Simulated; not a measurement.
A relaxation computed with an electronic-structure code, from input to last step.

```yaml
crystal:
  lattice:
    - [0.0, 3.1196238257, 3.1196238257]
    - [3.1196238257, 0.0, 3.1196238257]
    - [3.1196238257, 3.1196238257, 0.0]
  atoms:
    - { symbol: Ru, position: [0.5, 0.5, 0.5] }
    - { symbol: Ru, position: [0.25, 0.25, 0.25] }
    - { symbol: Ru, position: [0.75, 0.75, 0.75] }
    - { symbol: Pd, position: [0.0, 0.0, 0.0] }
basis:
  ecutwfc: 420
kpoints:
  mp_grid: { grid: [6, 6, 6] }
hamiltonian:
  xc: pbe
scf:
  occupations: { method: gaussian, width: 0.1 }
  lower_state_search: "off"
output:
  forces: true
  stress: true
  eigenvalues: true
relax:
  adjacent_minimum: "off"
  f_tol: 0.04
  max_steps: 70
  cell: { stress_tol: 0.4 }
```

```bash
dft run input.yaml --threads 1 --pin off --max-ram 2560MiB --backend cpu --events-out ev --progress --plain --runs-dir out
```

Level of theory: DFT PBE, scalar-relativistic, plane waves, PAW.

Of 5 frames 5 are shown, positions in Å and forces in eV/Å; the SCF threshold varies from step to step. Steps run on the plane waves of an earlier cell, with a Pulay correction in the pressure. The basis is chosen afresh for the last frame, the zero of the energies, and at times for earlier ones too; energy and pressure step there, also at an unchanged geometry. The mark taken_back stands on steps that the optimiser undid.

```xyz
4
Lattice="0.0000 3.1196 3.1196 3.1196 0.0000 3.1196 3.1196 3.1196 0.0000" Properties=species:S:1:pos:R:3:forces:R:3 pbc="T T T" step=1 free_energy_over_end_meV_per_atom=22.18 pressure_GPa=-10.13
Ru    3.1196    3.1196    3.1196    0.0000    0.0000    0.0000
Ru    1.5598    1.5598    1.5598    0.0000    0.0000    0.0000
Ru    4.6794    4.6794    4.6794    0.0000    0.0000    0.0000
Pd    0.0000    0.0000    0.0000    0.0000    0.0000    0.0000
4
Lattice="0.0000 3.0073 3.0073 3.0073 0.0000 3.0073 3.0073 3.0073 0.0000" Properties=species:S:1:pos:R:3:forces:R:3 pbc="T T T" step=2 free_energy_over_end_meV_per_atom=50.02 pressure_GPa=19.06 taken_back
Ru    3.0073    3.0073    3.0073    0.0000    0.0000    0.0000
Ru    1.5036    1.5036    1.5036    0.0000    0.0000    0.0000
Ru    4.5109    4.5109    4.5109    0.0000    0.0000    0.0000
Pd    0.0000    0.0000    0.0000    0.0000    0.0000    0.0000
4
Lattice="0.0000 3.0787 3.0787 3.0787 0.0000 3.0787 3.0787 3.0787 0.0000" Properties=species:S:1:pos:R:3:forces:R:3 pbc="T T T" step=3 free_energy_over_end_meV_per_atom=0.08 pressure_GPa=-1.42
Ru    3.0787    3.0787    3.0787    0.0000    0.0000    0.0000
Ru    1.5394    1.5394    1.5394    0.0000    0.0000    0.0000
Ru    4.6181    4.6181    4.6181    0.0000    0.0000    0.0000
Pd    0.0000    0.0000    0.0000    0.0000    0.0000    0.0000
4
Lattice="0.0000 3.0723 3.0723 3.0723 0.0000 3.0723 3.0723 3.0723 0.0000" Properties=species:S:1:pos:R:3:forces:R:3 pbc="T T T" step=4 free_energy_over_end_meV_per_atom=-0.32 pressure_GPa=0.14
Ru    3.0723    3.0723    3.0723    0.0000    0.0000    0.0000
Ru    1.5362    1.5362    1.5362    0.0000    0.0000    0.0000
Ru    4.6085    4.6085    4.6085    0.0000    0.0000    0.0000
Pd    0.0000    0.0000    0.0000    0.0000    0.0000    0.0000
4
Lattice="0.0000 3.0723 3.0723 3.0723 0.0000 3.0723 3.0723 3.0723 0.0000" Properties=species:S:1:pos:R:3:forces:R:3 pbc="T T T" step=5 free_energy_over_end_meV_per_atom=0.00 pressure_GPa=0.17
Ru    3.0723    3.0723    3.0723    0.0000    0.0000    0.0000
Ru    1.5362    1.5362    1.5362    0.0000    0.0000    0.0000
Ru    4.6085    4.6085    4.6085    0.0000    0.0000    0.0000
Pd    0.0000    0.0000    0.0000    0.0000    0.0000    0.0000
```

The start puts this composition into another compound's structure type, which needn't suit it. At the end the space group is Fm-3m (tolerance 0.05 Å).

The run took 5.7 s on 1 thread of Intel(R) Xeon(R) 6975P-C (Granite Rapids), with other jobs on the host, peak memory 0.38 GiB.

The k mesh is coarse. Spin polarisation was left out, and a magnetic state may lie lower.